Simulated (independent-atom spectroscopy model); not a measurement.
Simulated ion backscattering from a thin film (Rutherford cross sections with L'Ecuyer screening, mean atomic weights, no energy loss or resonances); ideal resolution, and atoms about as light as the ion give no peak. Conditions: 2 MeV ⁴He ions, scattering angle 160°.

Q: Which composition gives this spectrum?

| energy (keV) | relative intensity |
| --- | --- |
| 1288 | 100.0 |
| 1343 | 31.4 |
| 1600 | 84.4 |

In this model the signal per atom, relative to the largest, is 0.296 for the peak at 1288, 0.371 for the peak at 1343, 1.00 for the peak at 1600.

A. K₂Ga₂Cl₅
B. K₂Ga₂Cl₃
C. K₂GaCl₂
D. KGaCl₄

A: D. Assignments: 1288 Cl, 1343 K, 1600 Ga. Intensity over signal per atom gives Cl 100.0/0.296 ≈ 340, K 31.4/0.371 ≈ 84, Ga 84.4/1.00 ≈ 84, in the ratio 4 : 1 : 1.
